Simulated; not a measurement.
FrBr in the CsCl-type structure

The computed numbers are results of PBE, scalar-relativistic (no spin polarisation) in a plane-wave PAW code at 600 eV, 8×8×8 k-mesh, Gaussian smearing of 0.05 eV. The datasets are the program's generated set soft_2.

```xyz
2
Lattice="4.4703 0.0000 0.0000 0.0000 4.4703 0.0000 0.0000 0.0000 4.4703" Properties=species:S:1:pos:R:3 pbc="T T T"
Fr    0.0000    0.0000    0.0000
Br    2.2352    2.2352    2.2352
```

This is a trial structure made by placing the elements on a prototype's sites, so it needn't be the stable form.

The cell is relaxed to zero pressure at this level.

Path: Γ–X–M–Γ–R–X | R–M, with Γ = (0.000, 0.000, 0.000), X = (0.000, 0.500, 0.000), M = (0.500, 0.500, 0.000), R = (0.500, 0.500, 0.500) in reciprocal vectors of the calculation's cell.

**Question.** Is it a metal or an insulator, and if it has a gap, where are the band edges on this path?

**Answer.** An insulator with a gap of 3.72 eV on the path, the valence band topping at Γ and the conduction band bottoming at Γ; the smallest direct gap is 3.72 eV.

Bands as a text map, energy in eV from the Fermi level (dashes), each leg drawn with the same width:
```
  2.86 |   *               *                         
  2.57 |                                             
  2.29 |  *                   *                      
  2.00 |**                  **                       
  1.71 |                                             
  1.43 |                                             
  1.14 |                                             
  0.86 |                                             
  0.57 |                                             
  0.29 |                                             
  0.00 |---------------------------------------------
 -0.29 |                                             
 -0.57 |                                             
 -0.86 |                                             
 -1.14 |                                             
 -1.43 |                                             
 -1.71 |                                             
 -2.00 |************************        ****      ***
 -2.29 |  **      ******** *   ****    ***      *****
 -2.57 |    *      *    ***       **  ***      ***   
 -2.86 |     **  **                ***   ** ***      
 -3.14 |       **                          *         
 -3.43 |                                             
 -3.71 |                                             
 -4.00 |                                             
 -4.29 |                                             
 -4.57 |                                             
 -4.86 |                                             
        Γ      X      M      Γ      R      XR       M
```

Formal charges Fr⁺, Br⁻ balance and leave closed shells on every ion, so a band insulator is expected, and the gap is 3.72 eV.

Within 0.6 eV of the edges the projected states are 98 % Br 4p at the top of the valence band and 76 % Fr 7s at the bottom of the conduction band. The lowest excitation takes an electron from Br back to Fr, as in ionic insulators.

Kohn–Sham gaps of semilocal functionals lie under measured ones, often by a third or more. Scalar-relativistic only: spin–orbit splittings of the heavy atoms' levels are missing.

The PBE single point behind this (2 atoms in its input) took 19 s on 2 threads (processor not recorded). The program was a development build.
